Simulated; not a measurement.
Crystals of one structure type (cubic perovskite), relaxed and computed with LDA in a plane-wave PAW code.

```json
[
 {"crystal": "SrZrO3", "a (Å)": "?", "gap (eV)": "?", "K_Hill (GPa)": "?", "highest Γ mode, no LO–TO term (cm⁻¹)": "?", "B₀ by P(V) fit (GPa)": "?", "ε∞": "?"},
 {"crystal": "BaZrO3", "a (Å)": "4.147", "gap (eV)": "3.20", "K_Hill (GPa)": "175", "highest Γ mode, no LO–TO term (cm⁻¹)": "527", "B₀ by P(V) fit (GPa)": "175", "ε∞": "4.91"},
 {"crystal": "SrHfO3", "a (Å)": "4.068", "gap (eV)": "3.70", "K_Hill (GPa)": "185", "highest Γ mode, no LO–TO term (cm⁻¹)": "614", "B₀ by P(V) fit (GPa)": "184", "ε∞": "4.48"},
 {"crystal": "ZrPbO3", "a (Å)": "4.108", "gap (eV)": "2.36", "K_Hill (GPa)": "182", "highest Γ mode, no LO–TO term (cm⁻¹)": "577", "B₀ by P(V) fit (GPa)": "181", "ε∞": "6.94"}
]
```

**Question.** Some entries are withheld; supply them.

**Answer.** 
- SrZrO3, a (Å): 4.096
- SrZrO3, gap (eV): 3.32
- SrZrO3, K_Hill (GPa): 177
- SrZrO3, highest Γ mode, no LO–TO term (cm⁻¹): 595
- SrZrO3, B₀ by P(V) fit (GPa): 177
- SrZrO3, ε∞: 4.62

Standing as an ambient phase not checked: SrZrO3, cubic perovskite; SrHfO3, cubic perovskite; ZrPbO3, cubic perovskite. Unstable at this level: SrZrO3, cubic perovskite; BaZrO3, cubic perovskite; SrHfO3, cubic perovskite; ZrPbO3, cubic perovskite. All cells were relaxed under the symmetry of their starts (and spin orders); stability against distortions was not tested throughout. Rows with no word on spin ran without spin polarisation. Scalar-relativistic: spin–orbit coupling is off unless named, which matters more the heavier the elements.

Potentials: the later of the program's two PAW sets.
